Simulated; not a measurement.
With the unnamed program at the PBE level (PAW), InMo3N in the anti-perovskite structure (Pm-3m) relaxes to a = 4.180 Å. In has 12 nearest neighbours from 2.96 Å (cuboctahedral); N has 6 nearest neighbours from 2.09 Å (octahedral). Its formation energy from the elements is -0.045 eV/atom, with no fitted shifts.

Electronic character: metallic (no gap). Gap from PBE with spin–orbit coupling: none (metallic). The magnetic state found is non-magnetic (starting moments vanished).

The bulk modulus is 230 GPa.

The start of the workflow was typed in or built on a structure type; neither database checked (COD, Materials Project) lists it. Whether it is the stable phase at ambient conditions was not checked. The cell was relaxed with PBE under the symmetry of its start; whether a distortion lowers the energy is not shown. The workflow began spin-polarised and lost its moments. The references are the lowest solids computed at this level, not always the standard phases (solids in place of the gases). Scalar-relativistic: spin–orbit coupling is off unless named, which matters more the heavier the elements.

Potentials: the earlier of the program's two PAW sets.
